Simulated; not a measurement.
MgSe:
```cif
data_Mg2Se2
_chemical_formula_sum 'Mg2 Se2'
_space_group_name_H-M_alt 'P63mc'
_space_group_IT_number 186
_space_group_name_Hall 'P 6c -2c'
_cell_length_a 4.22035
_cell_length_b 4.22035
_cell_length_c 6.78263
_cell_angle_alpha 90.000
_cell_angle_beta 90.000
_cell_angle_gamma 120.000
loop_
_atom_site_label
_atom_site_type_symbol
_atom_site_symmetry_multiplicity
_atom_site_Wyckoff_symbol
_atom_site_fract_x
_atom_site_fract_y
_atom_site_fract_z
_atom_site_occupancy
Mg1 Mg 2 b 0.66667 0.33333 0.49758 1
Se1 Se 2 b 0.33333 0.66667 0.37742 1
```

Relaxed at zero pressure with plane-wave PAW PBEsol.

The volume is lowered by 9 % and shape and atoms relax at that volume. What pressure results, and how do the axes share the change?

5.4 GPa; a -2.7 %, b -2.7 %, c -3.8 %; the energy rises by 37 meV/atom.

The gap sampled on the k-mesh is 2.52 eV before. And after?

2.88 eV.

Give the new structure.


Space group P6₃mc (No. 186); a = 4.105 Å, b = 4.105 Å, c = 6.524 Å, α = 90.00°, β = 90.00°, γ = 120.00°

```tsv
atom	site	symmetry	x	y	z
Mg	2b	3m.	0.6667	0.3333	0.4960
Se	2b	3m.	0.3333	0.6667	0.3790
```

The phase is kept; no other phase was compared at this pressure.

Space group P6_3mc (wurtzite). The first step of the workflow began from a Materials Project structure, measured or hypothetical; the Crystallography Open Database copy checked does not list it. COD files the formula under space group No. 225, so this cell is another polymorph or a model. Whether it is the stable phase at ambient conditions was not checked. Symmetry was held in the PBEsol relaxation; whether a distortion lowers the energy is not shown. Spin–orbit coupling is left out wherever it is not named.

Potentials: the later of the program's two PAW sets.
